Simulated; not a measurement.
Mo₂CO₂:
```xyz
5
Lattice="2.8770 0.0000 0.0000 -1.4385 2.4915 0.0000 0.0000 0.0000 37.0000" Properties=species:S:1:pos:R:3 pbc="T T F"
O      0.0000     0.0000    15.9107
Mo     1.4385     0.8305    17.1268
C      0.0000     0.0000    18.5000
Mo     0.0000     1.6610    19.8732
O      0.0000     0.0000    21.0893
```
The layer is periodic in x and y and isolated along z.

Relaxed with PBE.

Q: All from plane-wave PAW PBE, unless another level is named. Give the highest zone-centre frequency.

A: 22.38 THz.

Q: What about the dynamical stability at Γ?

A: no clearly imaginary mode.

Space group P-3m1 (M2XT2 MXene (hcp sites)-type). The layer was typed in or built on a layer type; whether it exists free-standing was not checked. Symmetry was held in the PBE relaxation. The run is not spin-polarised. No Hubbard U is applied. As this level gives no gap, phonon frequencies hold no LO–TO term and depend on the k-mesh and smearing (Fermi–Dirac, 0.1 eV here).

Potentials: the later of the program's two PAW sets.
